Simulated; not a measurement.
FeSi in space group P2_13 (No. 198; Fe on 4a, Si on 4a) under volume change, the unnamed program at the PBE level (PAW), atoms relaxed in a fixed cubic cell at each volume.

| V (Å³/atom) | E − E(relaxed) (meV/atom) | P (GPa) | gap on the k-mesh (eV) |
|---|---|---|---|
| 10.010 | 72.6 | 25.70 | 0.17 |
| 10.340 | 30.3 | 15.63 | 0.17 |
| 10.670 | [?] | [?] | [?] |
| 11.000 | 0.0 | 0.00 | 0.18 |
| 11.330 | [?] | [?] | [?] |
| 11.660 | 24.0 | -10.98 | 0.18 |
| 11.990 | 51.1 | -15.11 | 0.18 |

Q: Some entries are withheld; supply them.

A: 
- 10.670, E − E(relaxed) (meV/atom): 7.1
- 10.670, P (GPa): 7.14
- 10.670, gap on the k-mesh (eV): 0.18
- 11.330, E − E(relaxed) (meV/atom): 6.4
- 11.330, P (GPa): -5.99
- 11.330, gap on the k-mesh (eV): 0.18

Q: What does a third-order Birch–Murnaghan fit give for V₀, B₀ and B′?

A: V₀ = 11.00 Å³/atom, B₀ = 217 GPa, B′ = 4.9.

Symmetry was held in the PBE relaxation. The workflow began spin-polarised and lost its moments.

Potentials: the later of the program's two PAW sets.
